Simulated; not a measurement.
Energy ranking of OsBr4 structures

Level of theory: DFT PBE, scalar-relativistic, plane waves, PAW. Settings: cutoff 420 eV, Γ-centred meshes spaced at most about 0.3 Å⁻¹, and about 0.25 Å⁻¹ or finer for metals (2π included), Gaussian smearing. Spin is collinear in cells that carry moments; the others ran without spin or lost their moments.

The zero of energy is the elements' standard structures at the same level; no fitted shifts are applied. The references include crystalline Br.

Temperature and zero-point effects are left out. Only the structures computed here compete, so a lower one can exist. Weakly bound directions are ill-defined at this level, which has no dispersion term (Cmmm, I-43m, P-43m), and this can change margins and order among such cells. These runs have no spin–orbit coupling, which can matter for Os. Kohn–Sham gaps at this level usually fall short of measured ones. The reference form of Br is held partly by dispersion forces, which this level lacks. Another magnetic order may lie lower.

Invented guesses were relaxed alike, and ends that match in structure, energy and magnetic state were merged. ΔE counts from the first row. Coordination counts Br atoms around Os (those within 1.25 times the shortest such distance or 1.15 times the sum of covalent radii). The ends were matched against large subsets of the Crystallography Open Database and the Materials Project, so a missing match doesn't prove that a structure is unreported.

```tsv
#	reached from	type and space group	atoms	Å³/atom	coordination	ΔE (meV/atom)	gap on mesh (eV)	moments	in databases
1	FeCl4 type (Cmmm)	Cmmm (No. 65)	5	35.2	Os 6	0	0.33	parallel, 1.1 μB	no match
2	random cell	I-43m (No. 217)	5	54.0	Os 4	214	0.70	none	no match
3	SnI4 type (P-43m)	P-43m (No. 215)	5	54.2	Os 4	215	0.67	none	no match
4	NiHg4 type (Im-3m)	Im-3m (No. 229)	5	26.2	Os 8	862	0.00	parallel, 1.3 μB	no match
```

The lowest: Space group Cmmm (No. 65), orthorhombic, a = 8.914 Å, b = 10.344 Å, c = 3.823 Å. Os has 6 Br at 2.43–2.54 Å; Br on a site of symmetry m2m has 2 Os at 2.54 Å; Br on a site of symmetry 2mm is surrounded by 1 Os at 2.43 Å. Its energy over the elements is −0.126 eV/atom. It lies below the elements, which doesn't yet make it stable against other compounds or structures. An observed structure of this formula, if there is one, may be missing.

```
Os Br
1.0
     4.45676   -5.17196    0.00000
     4.45676    5.17196    0.00000
     0.00000    0.00000    3.82308
Os Br
1 4
Direct
  0.50000 0.50000 0.50000
  0.66168 0.33832 0.00000
  0.33832 0.66168 0.00000
  0.77296 0.77296 0.50000
  0.22704 0.22704 0.50000
```

The second: Space group I-43m (No. 217), cubic, a = 8.142 Å. Os has 4 Br at 2.35 Å; around Br lies 1 Os at 2.35 Å. Counting Br atoms around Os, the first has Os 6 and the second has Os 4. Cells relaxed within their symmetry can be saddle points. Some types were kept out of the candidates beforehand, so the set may lack a known form.
